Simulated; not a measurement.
VN:
```cif
data_NV
_chemical_formula_sum 'V1 N1'
_space_group_name_H-M_alt 'P 1'
_space_group_IT_number 1
_cell_length_a 2.91083
_cell_length_b 2.91083
_cell_length_c 2.91083
_cell_angle_alpha 60.000
_cell_angle_beta 60.000
_cell_angle_gamma 60.000
loop_
_space_group_symop_operation_xyz
  'x, y, z'
loop_
_atom_site_label
_atom_site_type_symbol
_atom_site_fract_x
_atom_site_fract_y
_atom_site_fract_z
_atom_site_occupancy
V1 V 0.00000 0.00000 0.00000 1
N1 N 0.50000 0.50000 0.50000 1
```

Relaxed with PBE.

Problem. Which orbitals make up the states near the Fermi level in plane-wave PAW PBE?

Solution. Within 0.5 eV of the Fermi level: V 3d 89 %, N 2p 9 %. Projections are on Löwdin-orthogonalised atomic valence shells; empty p or d shells of many metals are not among them.

Problem. Tabulate the density of states.

Solution. States/eV per cell of 2 atoms, in 0.25 eV bins, energy from the Fermi level.

```csv
E (eV),total,V 3d,N 2p,N 2s
-7.85,0.71,0.19,0.44,0.01
-7.60,1.06,0.27,0.67,0.02
-7.35,1.23,0.29,0.80,0.02
-7.10,1.29,0.27,0.89,0.02
-6.85,0.98,0.18,0.71,0.01
-6.60,0.75,0.13,0.56,0.01
-6.35,0.85,0.21,0.58,0.01
-6.10,2.73,0.92,1.71,0.02
-5.85,2.68,1.02,1.61,0.01
-5.60,2.79,1.02,1.71,0.01
-5.35,1.81,0.66,1.11,0.01
-5.10,1.42,0.51,0.88,0.01
-4.85,1.17,0.41,0.73,0.01
-4.60,0.97,0.33,0.62,0.00
-4.35,0.81,0.26,0.53,0.00
-4.10,0.67,0.20,0.46,0.00
-3.85,0.48,0.13,0.35,0.00
-3.60,0.22,0.07,0.14,0.00
-3.35,0.17,0.06,0.10,0.00
-3.10,0.16,0.07,0.09,0.00
-2.85,0.17,0.10,0.08,0.00
-2.60,0.20,0.13,0.07,0.00
-2.35,0.25,0.18,0.07,0.00
-2.10,0.32,0.24,0.07,0.00
-1.85,0.42,0.32,0.08,0.00
-1.60,0.56,0.46,0.09,0.00
-1.35,0.69,0.58,0.10,0.00
-1.10,0.79,0.66,0.11,0.00
-0.85,0.90,0.77,0.12,0.01
-0.60,1.04,0.90,0.13,0.01
-0.35,1.26,1.10,0.14,0.01
-0.10,1.62,1.42,0.16,0.01
0.15,1.78,1.59,0.15,0.02
0.40,2.62,2.38,0.20,0.02
0.65,3.38,3.11,0.22,0.03
0.90,2.29,2.02,0.23,0.01
1.15,4.95,4.15,0.72,0.01
1.40,2.34,1.92,0.38,0.01
1.65,0.70,0.52,0.15,0.02
1.90,0.80,0.57,0.17,0.04
2.15,1.01,0.71,0.20,0.08
2.40,1.12,0.77,0.21,0.10
2.65,1.12,0.75,0.21,0.12
2.90,1.46,0.97,0.27,0.16
3.15,1.41,0.91,0.31,0.14
3.40,1.26,0.79,0.32,0.11
3.65,1.14,0.70,0.33,0.07
3.90,1.05,0.63,0.34,0.05
4.15,0.99,0.58,0.34,0.04
4.40,0.93,0.54,0.35,0.02
4.65,0.87,0.49,0.34,0.01
```

Space group Fm-3m (rock salt). The PBE relaxation kept the symmetry of its start. The workflow began spin-polarised and lost its moments. The volume moved by -21 % from the start of the relaxation.

Potentials: the later of the program's two PAW sets.
